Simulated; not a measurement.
Ce:
```yaml
crystal:
  lattice:
    - [0.00000, 2.28814, 2.28814]
    - [2.28814, 0.00000, 2.28814]
    - [2.28814, 2.28814, 0.00000]
  atoms:
    - { symbol: Ce, position: [0.00000, 0.00000, 0.00000] }
```

Relaxed with PBEsol. Special points in fractions of this cell's reciprocal vectors: Γ (0.000, 0.000, 0.000); X (0.500, 0.000, 0.500); U (0.625, 0.250, 0.625); K (0.375, 0.375, 0.750); L (0.500, 0.500, 0.500); W (0.500, 0.250, 0.750).

### Question
List the band energies nearest the Fermi level at these points for PBEsol in a plane-wave PAW code.

### Answer
In eV from the Fermi level; about four levels below and three above (degenerate sets whole), none deeper than 8.9 eV; points with the same levels are listed once.

```tsv
k	below	above
Γ	-2.62 -0.32	0.40 0.40 0.40
X	-3.32 -2.66	0.54 0.69 0.69
U	-2.47 -0.50	0.49 0.65 0.66
L	-2.26 -0.22	0.48 0.48 0.87
W	-1.36 -0.01 -0.01	0.18 0.78 0.78
```

Space group Fm-3m (fcc (Cu type)). The PBEsol relaxation kept the symmetry of its start. The workflow began spin-polarised and lost its moments. The volume lies over 15 % below that of the usual cell of this phase: another minimum, or an error of the functional. The 4f shell is in the valence. No Hubbard U is applied. Spin–orbit coupling is left out wherever it is not named.

Potentials: the later of the program's two PAW sets.
